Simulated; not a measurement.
**TiTl₂I₆O₁₈ at a changed volume — quadrupolar parameters**

The cell is a refined structure from the COD, relaxed with PBE at fixed cell and then changed (volume scaled by 0.99).

Space group R-3:H (No. 148); a = 11.3785, c = 11.3572 Å, γ = 120.00°.

| site | Wyckoff | site symmetry | x | y | z |
| --- | --- | --- | --- | --- | --- |
| Ti | 3b | -3. | 0.0000 | 0.0000 | 0.5000 |
| Tl | 6c | 3. | 0.0000 | 0.0000 | 0.8310 |
| I | 18f | 1 | 0.3153 | 0.0498 | 0.3896 |
| O10 | 18f | 1 | 0.1542 | 0.0583 | 0.3941 |
| O16 | 18f | 1 | 0.3770 | 0.1379 | 0.5307 |
| O22 | 18f | 1 | 0.3986 | 0.1911 | 0.2873 |

One atom of each set is listed; the run and its k-mesh use a cell of 27 atoms with edges of 7.58, 7.58, 7.58 Å.

The numbers come from a DFT calculation (PBE, plane waves and PAW, scalar-relativistic, 420 eV cutoff, Γ-centred 3×3×3 k-points, Fermi–Dirac smearing 0.02 eV).

V_zz is the principal component of the electric field gradient with the largest magnitude, η = (V_xx − V_yy)/V_zz and C_Q = eQV_zz/h.

⁴⁹Ti: I = 7/2, Q = 247.0 mb; 127I: I = 5/2, Q = -688.2 mb; O-17: I = 5/2, Q = -25.58 mb. Q values from Pyykkö, Mol. Phys. 116, 1328 (2018).

```json
{"site": "Ti", "atoms": "1", "first shell": "6 O at 1.95 Å", "V_zz (10²¹ V/m²)": "-0.85", "η": "0.00", "C_Q (MHz)": "-5.05"}
{"site": "Tl", "atoms": "2", "first shell": "9 O at 2.93–2.99 Å", "V_zz (10²¹ V/m²)": "3.19", "η": "0.00", "C_Q (MHz)": "–"}
{"site": "I", "atoms": "6", "first shell": "3 O at 1.82–1.89 Å", "V_zz (10²¹ V/m²)": "-51.7", "η": "0.33", "C_Q (MHz)": "860"}
{"site": "O10", "atoms": "6", "first shell": "1 I at 1.89 Å, 1 Ti at 1.95 Å, angle 137°; also 1 Tl at 2.98 Å", "V_zz (10²¹ V/m²)": "12.29", "η": "0.10", "C_Q (MHz)": "-7.60"}
{"site": "O16", "atoms": "6", "first shell": "1 I at 1.83 Å; also 1 I at 2.66 Å, 1 Tl at 2.93 Å", "V_zz (10²¹ V/m²)": "13.41", "η": "0.13", "C_Q (MHz)": "-8.29"}
{"site": "O22", "atoms": "6", "first shell": "1 I at 1.82 Å; also 1 I at 2.48 Å, 1 Tl at 2.99 Å", "V_zz (10²¹ V/m²)": "15.22", "η": "0.19", "C_Q (MHz)": "-9.41"}
```

An axis of threefold or higher order runs through Ti and Tl, so V_zz lies along it and η is zero. At O16 and O22 V_zz points along its bond to I (within 6°) in each case. At I V_zz stands upright on the plane through its three neighbours (within 10°).

Tl has no stable isotope with a ground-state quadrupole moment in the table, so no C_Q is given.

Spin–orbit coupling is left out, which by the program's warning shifts gradients at and beside heavy atoms such as Tl by some per cent, and by up to a factor of two. The atoms aren't relaxed in the changed cell (largest force 0.3 eV/Å).

Cost: the run behind this (27 atoms in its input) needed 52 s on 2 threads of Intel Xeon at 2.5 GHz (Skylake/Cascade Lake), with a peak memory of 1.3 GiB. Command: `dft run input.yaml --threads 2 --pin off --max-ram 5120MiB --backend cpu --events-out ev --progress --plain --runs-dir out`. The host was shared with other jobs. The program was a development build.
